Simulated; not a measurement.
Consider the following.

Si$_{2}$MoN$_{4}$:
```xyz
14
Lattice="2.8871 0.0000 0.0000 -1.4436 2.5003 0.0000 0.0000 0.0000 20.8281" Properties=species:S:1:pos:R:3 pbc="T T T"
Mo     0.0000     1.6669     5.2070
Mo     1.4436     0.8334    15.6211
N      1.4436     0.8334     6.4498
N      0.0000     1.6669    16.8638
N      0.0000     1.6669    14.3783
N      1.4436     0.8334     3.9643
Si     1.4436     0.8334     8.1825
Si     0.0000     1.6669    18.5965
Si     0.0000     1.6669    12.6456
Si     1.4436     0.8334     2.2316
N      0.0000     0.0000     8.6769
N      0.0000     0.0000    19.0910
N      0.0000     0.0000    12.1512
N      0.0000     0.0000     1.7371
```

This is the r²SCAN+D4-relaxed structure.

Q: All from DFT-r²SCAN+D4 with PAW potentials, unless another level is named. Give the Bader charges.

A: Mo +1.78, N -2.38 to -1.70, Si +3.18 e.

Space group P6_3/mmc. The start of the workflow was typed in or built on a structure type; neither database checked (COD, Materials Project) lists it. Whether it is the stable phase at ambient conditions was not checked. Symmetry was held in the r²SCAN+D4 relaxation; its stability against distortions is not shown here. The workflow began spin-polarised and lost its moments.

Potentials: the earlier of the program's two PAW sets. The files were generated under PBE; for other functionals the program regenerates the frozen cores, and for LDA and PBEsol the local potential too.
